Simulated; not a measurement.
The relaxed structure here is a generated cell of GaPt: the first start was made by placing the elements on the sites of a structure type, and the end was not matched to a known phase here, so it may be hypothetical.

The end point of a relaxation of GaPt. Method: PBEsol (plane waves to 420 eV, PAW, scalar-relativistic).

```cif
data_Ga4Pt4
_chemical_formula_sum 'Ga4 Pt4'
_space_group_name_H-M_alt 'P 1'
_space_group_IT_number 1
_cell_length_a 4.81576
_cell_length_b 4.81576
_cell_length_c 5.22722
_cell_angle_alpha 90.000
_cell_angle_beta 90.000
_cell_angle_gamma 90.000
loop_
_space_group_symop_operation_xyz
  'x, y, z'
loop_
_atom_site_label
_atom_site_type_symbol
_atom_site_fract_x
_atom_site_fract_y
_atom_site_fract_z
_atom_site_occupancy
Ga1 Ga 0.28163 0.21837 0.66061 1
Ga2 Ga 0.71837 0.78163 0.66061 1
Ga3 Ga 0.21837 0.71837 0.33939 1
Ga4 Ga 0.78163 0.28163 0.33939 1
Pt1 Pt 0.28247 0.21753 0.16954 1
Pt2 Pt 0.71753 0.78247 0.16954 1
Pt3 Pt 0.21753 0.71753 0.83046 1
Pt4 Pt 0.78247 0.28247 0.83046 1
```

Task: Find the space group and the Wyckoff positions (tolerance 0.01 Å).

Result: Space group P-42₁m (No. 113); a = 4.816 Å, b = 4.816 Å, c = 5.227 Å, α = 90.00°, β = 90.00°, γ = 90.00°

```tsv
atom	site	symmetry	x	y	z
Ga	4e	..m	0.2816	0.2184	0.6606
Pt	4e	..m	0.2825	0.2175	0.1695
```

Task: Give the shortest distances between elements (the closest pairs, up to four, under 3.6 Å).

Result: Ga–Pt 2.57 Å; Ga–Ga 2.95 Å; Pt–Pt 2.96 Å.

```json
{
 "volume_per_atom": "15.15 Å³",
 "band_gap": "no gap (metallic)",
 "Density of states at the Fermi level": "about 0.39 states/eV/atom (0.05 eV Fermi–Dirac broadening, 10×10×9 k-mesh)"
}
```

No spin polarisation in the result.

The run could not lose the symmetry of its start: the end is stationary, and may be a saddle point rather than a minimum.

It was reached from a disturbed copy of a P4/nmm (No. 129) cell, against which it lies -0.02 eV/atom.
